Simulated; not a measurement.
Crystals of one space group, with the same sites and like axis ratios (P4/mmm), relaxed and computed with r²SCAN (plane waves, PAW).

| crystal | a (Å) | V (Å³/atom) | B₀ by P(V) fit (GPa) | gap (eV) | spin order, net moment (μB/atom) | ΔH_f (eV/atom) |
|---|---|---|---|---|---|---|
| SrGaHO2 | 3.938 | 11.17 | 135 | 1.50 | not spin-polarised | -1.91 |
| BaTiHO2 | 4.034 | 12.94 | 121 | none | ferromagnetic; net 0.20 | -2.42 |
| BaGaHO2 | ___ | ___ | ___ | ___ | not spin-polarised | ___ |
| BaInHO2 | 4.297 | 14.47 | 106 | 1.31 | not spin-polarised | -1.75 |

Problem. Some entries are withheld; supply them.

Solution. 
- BaGaHO2, a (Å): 3.980
- BaGaHO2, V (Å³/atom): 12.35
- BaGaHO2, B₀ by P(V) fit (GPa): 125
- BaGaHO2, gap (eV): 0.88
- BaGaHO2, ΔH_f (eV/atom): -1.84

Spin orders computed, not proven ground states: BaTiHO2, P4/mmm (Ba on 1d, Ti on 1a, O on 2f, H on 1b) ferromagnetic. Typed or built starts, not in the databases checked: SrGaHO2, P4/mmm (Sr on 1d, Ga on 1a, O on 2f, H on 1b); BaTiHO2, P4/mmm (Ba on 1d, Ti on 1a, O on 2f, H on 1b); BaGaHO2, P4/mmm (Ba on 1d, Ga on 1a, O on 2f, H on 1b); BaInHO2, P4/mmm (Ba on 1d, In on 1a, O on 2f, H on 1b). All cells were relaxed under the symmetry of their starts (and spin orders); stability against distortions was not tested throughout. Spin–orbit coupling is left out wherever it is not named.

Potentials: the earlier of the program's two PAW sets. The files were generated under PBE; for other functionals the program regenerates the frozen cores, and for LDA and PBEsol the local potential too.

Formation energies count from the lowest solids of the elements computed at the same level, not from gases.
